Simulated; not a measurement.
A distorted cell of AlAs (zinc blende):

```yaml
crystal:
  lattice:
    - [0.00000, 2.80709, 2.80709]
    - [2.80709, 0.00000, 2.80709]
    - [2.80709, 2.80709, 0.00000]
  atoms:
    - { symbol: As, position: [0.75000, 0.75000, 0.75000] }
    - { symbol: Al, position: [0.00000, 0.00000, 0.00000] }
```

Calculation: r2SCAN (plane waves to 500 eV, PAW, scalar-relativistic). k mesh 10×10×10 (Γ-centred), Fermi-Dirac smearing 0.05 eV. The energy includes the smearing's −TS. Stress and pressure are positive under compression. AlAs was relaxed with its symmetry unable to fall.

**Question.** Give the stress tensor in GPa and the pressure.

**Answer.** 
```
   2.76     0.00     0.00
   0.00     2.76     0.00
   0.00     0.00     2.76
```
The pressure, a third of the trace, is 2.76 GPa.

**Question.** It is the relaxed cell scaled evenly to V/V₀ = 0.967, atoms relaxed where free. What is its energy relative to the relaxed cell?

**Answer.** 6.4 meV/atom.

(Under strain, the slope of the energy per volume gives the stress and its curvature an elastic modulus.)
